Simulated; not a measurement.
GaN in space group P6_222 (No. 180; Ga on 3d, N on 3c) at seven volumes, PBE in a plane-wave PAW code, shape and atoms relaxed at each. One row is withheld.

```tsv
V (Å³/atom)	P (GPa)	gap on the k-mesh (eV)
9.779	?	?
10.101	12.82	1.69
10.424	5.90	1.44
10.746	0.02	1.20
11.069	-4.96	0.94
11.391	-9.17	0.70
11.713	-12.73	0.48
```

### Question
Fit the shown pressures and predict the withheld one.

### Answer
P = (3/2)B₀(x^(7/2) − x^(5/2))[1 + (3/4)(B′ − 4)(x − 1)] with x = (V₀/V)^(2/3). Least squares on the six rows gives V₀ = 10.747 Å³/atom, B₀ = 180 GPa, B′ = 4.52. At V = 9.779, x = 1.0649 and P = 21.04 GPa. The run itself gave 20.99 GPa.

### Question
Do the same for the gap.

### Answer
A parabola in y = ln(V/V₀) gives E_g = 1.19 + (-8.2)y + (-1)y² eV; at y = -0.0944 that is 1.95 eV. The run gave 1.95 eV.

A made-up cell: these elements were put on the sites of a structure type; neither database checked (COD, Materials Project) lists it. It is not the phase usual at ambient conditions (wurtzite, space group No. 186). The PBE relaxation kept the symmetry of its start; its stability against distortions is not shown here. Spin–orbit coupling is left out wherever it is not named.

Potentials: the later of the program's two PAW sets.
